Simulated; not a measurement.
YN (rock salt)

```
CELL_PARAMETERS angstrom
      0.00000     2.42808     2.42808
      2.42808     0.00000     2.42808
      2.42808     2.42808     0.00000
ATOMIC_POSITIONS crystal
  Y  0.00000 0.00000 0.00000
  N  0.50000 0.50000 0.50000
```

Calculation: PBEsol (plane waves to 420 eV, PAW, scalar-relativistic). Harmonic phonons by density-functional perturbation theory on a 12×12×12 k mesh, in cm⁻¹; i marks imaginary ones, q is in fractions of the reciprocal vectors of the cell shown, and the three acoustic modes at Γ are left out. The non-analytic (LO-TO) term is not included, so polar modes at Γ have their transverse values. The relaxation of YN began in P3_121 and ended in this group. YN is run without spin polarisation. YN was relaxed with its symmetry unable to fall.

Question: Does any mode at Γ, L = (0.5, 0.0, 0.0), X = (0.5, 0.5, 0.0) come out imaginary?

Answer: No imaginary mode at these points (lowest 142 cm⁻¹ at L = (0.5, 0.0, 0.0)); other wave vectors were not tested.

Question: List the wavenumbers at Γ, L = (0.5, 0.0, 0.0), X = (0.5, 0.5, 0.0), with degeneracies.

Answer: 
```csv
q,wavenumbers (cm⁻¹)
Γ,179 (×3)
"L = (0.5, 0.0, 0.0)","142 (×2), 307, 381 (×2), 557"
"X = (0.5, 0.5, 0.0)","163 (×2), 234, 278 (×2), 443"
```
